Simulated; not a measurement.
Here is the system:

ZnSnO$_{3}$ (LiNbO3 type, space group R3c)

```cif
data_O18Sn6Zn6
_chemical_formula_sum 'Zn6 Sn6 O18'
_space_group_name_H-M_alt 'R3c :H'
_space_group_IT_number 161
_space_group_name_Hall 'R 3 -2"c'
_cell_length_a 5.34185
_cell_length_b 5.34185
_cell_length_c 14.20910
_cell_angle_alpha 90.000
_cell_angle_beta 90.000
_cell_angle_gamma 120.000
loop_
_atom_site_label
_atom_site_type_symbol
_atom_site_symmetry_multiplicity
_atom_site_Wyckoff_symbol
_atom_site_fract_x
_atom_site_fract_y
_atom_site_fract_z
_atom_site_occupancy
Zn1 Zn 6 a 0.00000 0.00000 0.20616 1
Sn1 Sn 6 a 0.00000 0.00000 0.48781 1
O1 O 18 b 0.02445 0.36897 0.25191 1
```
(The calculation used a cell of 10 atoms; values per cell refer to that cell.)

This relaxed cell (volume V₀) is scaled evenly in all directions, its shape held. The atoms relax within the cell's symmetry.

The numbers are results of PBE (plane waves to 420 eV, PAW, scalar-relativistic), not measurements. k mesh 8×8×8 (Γ-centred), Fermi-Dirac smearing 0.05 eV. E stands for the smeared free energy. Stress and pressure are positive under compression. The relaxing atoms change the space group within the scan (R-3c at V/V₀ = 1.160), so nothing is fitted. The PAW data are the program's earlier set. ZnSnO3 was placed on the LiNbO3 prototype; in this space group it isn't among the measured cells at hand, so whether it has been observed is unchecked. ZnSnO3 was relaxed with its symmetry unable to fall. The zero of ΔE is the relaxed starting cell.

The scan covers V/V₀ from 0.840 to 1.160 in 11 points.

What pressure does the cell carry at V/V₀ = 0.840?

43.0 GPa.

What is ΔE at V/V₀ = 1.160?

111.2 meV/atom.

What is ΔE at V/V₀ = 0.840?

214.7 meV/atom.

(Under strain, the slope of the energy per volume gives the stress and its curvature an elastic modulus.)
